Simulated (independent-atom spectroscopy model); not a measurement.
Simulated without chemical shifts from Dirac-Slater cross sections, dipole angular factors and TPP-2M paths; analyser transmission is flat. The TPP-2M gap parameter is 1.4 eV. Listed are full shells bound by more than 14 eV, with kinetic energy above 150 eV and area above 1 % of the strongest (a doublet is listed only if both partners pass the cuts on binding and kinetic energy, and then whole if its stronger partner passes 1 %); Auger lines and the 2s levels of N, O and F are left out, and shallow levels are bands in real solids. Conditions: photon energy 1486.7 eV, 45° between source and analyser; density 5.32 g/cm³.

Task: Every element of the compound shows at least one peak. Which elements are present, and in what ratio?

```tsv
binding energy (eV)	relative intensity
18.7	14.6
41.7	24.0
100.0	25.3
103.5	13.2
141.2	31.3
146.2	16.3
159.5	12.3
204.7	14.1
1116.4	100.0
1143.2	49.3
1299.0	17.2
```

In this model the signal per atom, relative to the largest, is 1.00 for the peak at 1116.4, 0.313 for the peak at 141.2.

Result: GaAs. Assignments: 18.7 Ga 3d, 41.7 As 3d, 100.0 Ga 3p3/2, 103.5 Ga 3p1/2, 141.2 As 3p3/2, 146.2 As 3p1/2, 159.5 Ga 3s, 204.7 As 3s, 1116.4 Ga 2p3/2, 1143.2 Ga 2p1/2, 1299.0 Ga 2s. Intensity over signal per atom gives Ga 100.0/1.00 ≈ 100, As 31.3/0.313 ≈ 100, in the ratio 1 : 1.
